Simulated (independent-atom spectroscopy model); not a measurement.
# X-ray reflectivity of La₂O₃ / NiO / GaN

Model calculation of the specular X-ray reflectivity by Parratt recursion with Névot-Croce roughness and Henke factors; no beam divergence or background; θ is the grazing angle of incidence, not 2θ. Photon energy 10000 eV; layers from the top.

| layer | density (g/cm³) | thickness (nm) | roughness of its top (nm) |
| --- | --- | --- | --- |
| La₂O₃ | 5.84 | 6.82 | 0.49 |
| NiO | 5.83 | 17.4 | 0.62 |
| GaN | 6.15 | substrate | 0.53 |

(θ (°), log₁₀ R): (0.080, -0.03), (0.110, -0.04), (0.140, -0.05), (0.170, -0.07), (0.200, -0.10), (0.230, -0.14), (0.260, -0.27), (0.290, -0.74), (0.320, -1.38), (0.350, -1.50), (0.380, -1.75), (0.410, -2.00), (0.440, -2.00), (0.470, -2.04), (0.500, -2.22), (0.530, -2.40), (0.560, -2.43), (0.590, -2.48), (0.620, -2.64), (0.650, -2.86), (0.680, -2.98), (0.710, -3.01), (0.740, -3.11), (0.770, -3.32), (0.800, -3.49), (0.830, -3.48), (0.860, -3.46), (0.890, -3.56), (0.920, -3.71), (0.950, -3.74), (0.980, -3.70), (1.010, -3.72), (1.040, -3.84), (1.070, -3.99), (1.100, -4.04), (1.130, -4.04), (1.160, -4.11), (1.190, -4.28), (1.220, -4.45), (1.250, -4.48)

The reflectivity stays below one half from 0.29° on. Away from its ends the grid shows 2 minima deeper than 0.02 in log₁₀ R, and log₁₀ R is -4.5 at 1.25°.
